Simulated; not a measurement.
Values for one crystal, relaxed and computed with r²SCAN in a plane-wave PAW code; other levels are named.

```yaml
volume_per_atom: 18.60 Å³
band_gap: 0.63 eV (smallest direct gap 0.64 eV)
conduction_band_minimum: at M (3 equivalent valleys)
valence_band_maximum: at Γ
```

**Question.** Which compound is it?
A) GaGeTe, R-3m (Ga on 6c, Ge on 6c, Te on 6c)
B) MgH2, rutile
C) PrHSe, P6_3/mmc (Pr on 2c, H on 2d, Se on 2a)
D) BN, rock salt

**Answer.** C, PrHSe, P6_3/mmc (Pr on 2c, H on 2d, Se on 2a)

The workflow started from a Materials Project entry (that database holds measured and hypothetical structures alike); the Crystallography Open Database copy checked does not list it. Whether it is the stable phase at ambient conditions was not checked. Symmetry was held in the r²SCAN relaxation; its stability against distortions is not shown here. Magnetic state: ferromagnetic, chosen from 5 collinear starts compared on coarse meshes (ties went to the first, and starts can fall back to one state), not a proven ground state. Caveat: open 4f shells can settle in a state that is not the lowest. Other orbital occupations within this spin state were not tried. No Hubbard U is applied. Point labels and valley counts follow the cell and symmetry of the run. Spin–orbit coupling is left out wherever it is not named.

Potentials: the later of the program's two PAW sets.
